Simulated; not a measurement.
input.yaml

```yaml
crystal:
  lattice:
    - [-4.2909678082, 4.3012352528, 1.8151363906]
    - [4.3012352528, -4.2909678082, 1.8151363906]
    - [2.2493535418, 2.2493535418, -1.7963315471]
  atoms:
    - { symbol: Th, position: [0.0005849064, 0.9994150936, 1.0] }
    - { symbol: Th, position: [0.7494150936, 0.2505849064, 0.5] }
hamiltonian:
  xc: pbesol
  pseudopotentials:
    kind: paw
    paw:
      Th: "pseudopotentials/Th.paw"
basis:
  ecutwfc: 420
  fft_grid_basis: typed
kpoints:
  mp_grid: { grid: [17, 17, 16], shift: [0, 0, 0] }
magnetization:
  spin_polarized: false
scf:
  occupations: { method: fermi_dirac, width: 0.1 }
```

Output

```
Warning: the record states the generating functional pbe (its physics header spells it `PBE`), which answers neither for hamiltonian.xc's functional nor for the pbesol family's — results may be inconsistent (PPs are generated against a specific XC)
Engine: dft, aarch64-unknown-linux-gnu
Pseudopotentials: kind: paw
Pseudopotential: Th, paw, valence charge 12, recommended cutoff 420 eV (normal) 
Functional definition: PBEsol
  exchange = pbesol_x
  correlation = pbesol_c
Crystal: 2 atoms, lattice volume = 70.320 Å³
Basis set: ecut = 420 eV, 1355 PW (Γ)
Bands: 16, of which v1, the nominal top of the filled ones, is band 12 counted from 1 (11 counted from 0)
Symmetry: 4 space group operations
Space group: C2/c (ITA 15), of the structure as read, at distance tolerance 4.1e-5 Å
k-points: 1233 of 4624
Non-local potential: Th, projectors of the file, l = 0: 3, l = 1: 2, l = 2: 2, l = 3: 3
PAW form: soft (Blöchl's): semilocal exchange-correlation on the pseudo side does not see the compensation charge
PAW frozen core: Th, regenerated for the run's functional, and the local potential with it (the file was generated under x = pbe(κ = 0.804, μ = 0.2195149727645171), c = pbe(β = 0.06672455060314922))
PAW one-centre angular grid: Th, 590 points (default); XC on 64 Gauss nodes
Initial density: superposition of atomic densities (neutral atoms: chi_scale 0, normalization atom), corrected by the library's trained network
Initial wavefunctions: pseudopotential atomic-orbital guess
Functional: x = pbesol(κ = 0.804, μ = 0.12345679012345678), c = pbesol(β = 0.046)
SCF iter   1: F=—  HF=-26111.895442 eV  |F-HF|=—  |Δ(HF+E_count)|=         —  Δρ=3.96e-3  dr2=4.35e-3  ethr=1.77e-3  ⟨swp⟩=5.1  Hψ=92879  notcnv=0
SCF iter   2: F=—  HF=-26111.895203 eV  |F-HF|=—  |Δ(HF+E_count)|=   2.39e-4  Δρ=2.30e-3  dr2=1.56e-3  ethr=1.81e-5  ⟨swp⟩=2.5  Hψ=44172  notcnv=0
SCF iter   3: F=—  HF=-26111.895571 eV  |F-HF|=—  |Δ(HF+E_count)|=   3.68e-4  Δρ=2.14e-4  dr2=3.00e-5  ethr=6.51e-6  ⟨swp⟩=1.0  Hψ=19857  notcnv=0
SCF iter   4: F=—  HF=-26111.895569 eV  |F-HF|=—  |Δ(HF+E_count)|=   2.60e-6  Δρ=7.36e-5  dr2=3.61e-6  ethr=1.25e-7  ⟨swp⟩=2.2  Hψ=25952  notcnv=0
iter 5 did not close the SCF: its close was put off for the readings that it lacked (scf_convergence_deferred on its scf_iter line)
SCF iter   5: F=-26111.895568 eV  HF=-26111.895568 eV  |F-HF|=1.20e-8  |Δ(HF+E_count)|=   2.89e-7  Δρ=1.04e-5  dr2=6.37e-8  ethr=1.50e-8  ⟨swp⟩=2.2  Hψ=24369  notcnv=0
SCF iter   6: F=-26111.895568 eV  HF=-26111.895568 eV  |F-HF|=7.09e-10  |Δ(HF+E_count)|=   2.33e-9  Δρ=2.04e-6  dr2=3.29e-9  ethr=2.65e-10  ⟨swp⟩=1.0  Hψ=61659  notcnv=0
SCF 1 converged in 6 iterations: F = -26111.895568 eV  dr2 = 3.29e-9
SCF converged after 6 iterations
Free energy (F): -26111.895568 eV
Harris-Foulkes:  -26111.895568 eV  (|F-HF|=7.09e-10)
Internal energy: -26111.773396 eV  (E = F + TS)
E sigma→0 (E₀):  -26111.834482 eV
Entropy (-TS):   -0.122173 eV (-61.086 meV/atom)
Fermi energy:    14.011052 eV
--- Per-component energies (eV) ---
  E_band       = -40.844952
  E_kinetic    = 445.976980
  E_local      = -709.466250  (includes V_loc(G=0)·N_el)
  E_nonlocal   = 317.981253
  E_hartree    = 175.960066
  E_xc         = -769.964669
  E_vxc        = -353.308134  (∫ρ·V_xc dr)
  E_paw        = -23746.917741  (= ΣΔE_a)
  E_vpaw       = -93.948352  (= ΣTr[D̂ρ^β])
  E_aug_tail   = -0.000001  (compensation charges beyond the density's cutoff)
  E_ewald      = -1825.617692
  E_core_change = 0.274657  (= ΣΔE_core)
  E_smearing   = -0.122173  (= −TS)
  E_closure    = -0.000000  (closes the sum)
  Σ components = -26111.895568   (vs F -26111.895568, Δ=0.00e0)
```

Timing: the run behind this (2 atoms in its input) took 29 s of wall time on 4 threads (processor not recorded). The program was a development build.
